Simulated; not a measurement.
A plane-wave DFT run (scalar-relativistic PAW potentials unless the input names others): input and command.

```yaml
crystal:
  lattice:
    - [1.60901311, 0.9289641522, 12.6685933835]
    - [-1.60901311, 0.9289641522, 12.6685933835]
    - [0.0, -1.8579283043, 12.6685933835]
  atoms:
    - { symbol: Hg, position: [0.0, 0.0, 0.0] }
    - { symbol: Si, position: [0.60311701, 0.60311701, 0.60311701] }
    - { symbol: Si, position: [0.20083897, 0.20083897, 0.20083897] }
    - { symbol: Si, position: [0.79916103, 0.79916103, 0.79916103] }
    - { symbol: Si, position: [0.39688299, 0.39688299, 0.39688299] }
basis:
  ecutwfc: 420
kpoints:
  mp_grid: { grid: [12, 12, 12] }
hamiltonian:
  xc: pbe
scf:
  occupations: { method: gaussian, width: 0.1 }
  conv_thr: 0.3
  max_iter: 100
output:
  forces: true
  eigenvalues: true
  stress: true
```

```bash
dft run input.yaml --threads 1 --pin off --max-ram 1331MiB --backend cpu --events-out ev --progress --plain --runs-dir out
```

Task: What is wrong with this input?

Result: The program refuses it, because of a keyword of another program (scf.conv_thr: not typed → 0.3). Without that key it is accepted.

Abridged log:
```
Error: YAML parse error: error: line 20 column 3: unknown field `conv_thr`, expected one of max_iter, algorithm, n_extra_bands, self_checks, convergence, lower_state_search, omitted_lower_state_checks, lower_solution_reach, mixing, occupations, eigensolver, initial_density, exx
  --> <input>:20:3
   |
18 | scf:
19 |   occupations: { method: gaussian, width: 0.1 }
20 |   conv_thr: 0.3
   |   ^ unknown field `conv_thr`, expected one of max_iter, algorithm, n_extra_bands, self_checks, convergence, lower_state_search, omitted_lower_state_checks, lower_solution_reach, mixing, occupations, eigensolver, initial_density, exx
21 |   max_iter: 100
22 | output:
   |
```